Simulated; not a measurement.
# BP and its competing phases

Computed with an electronic-structure code, DFT PBE, scalar-relativistic, plane waves, PAW. All cells share a 420 eV cutoff and Γ-centred k meshes spaced at most about 0.3 Å⁻¹ (2π included). No spin polarisation.

Formation energies are uncorrected and refer to the elements' standard structures at the same level. The references include black phosphorus.

All energies are static (0 K, no zero-point motion). The reference form of P is held partly by dispersion forces, which this level lacks.

The competitors are the elements and 2 reference phases of this chemical system (from databases or known types: B6P, BP), relaxed at the same level; other known phases may be missing.

The candidate was reached from: 4-connected net, two elements spread over the vertices, changed on relaxing.

Space group Imm2 (No. 44). a = 3.204 Å, b = 5.573 Å, c = 5.564 Å, α = 90.00°, β = 90.00°, γ = 90.00°
```
atom  site  symmetry       x       y       z
   B    4d       m.. 0.0000  0.1619  0.7523
   P    4d       m.. 0.5000  0.3004  0.6095
```

Task: Where does it stand against these competitors?

Result: Not the lowest form: another structure of the same formula lies lower. Its formation energy is -0.201 eV/atom. The lowest competing phase at this composition is this:

```csv
phase,space group,source,share of atoms,ΔE_f (eV/atom)
BP,F-43m (No. 216),Materials Project,1.0000,-0.429
```

The candidate lies 0.23 eV/atom above this phase. The candidate matches no cell in the subsets of the Crystallography Open Database and the Materials Project at hand. A phase this far over the hull is unlikely to be made. It holds B–B pairs (shortest 1.81 Å) and P–P pairs (shortest 2.23 Å).
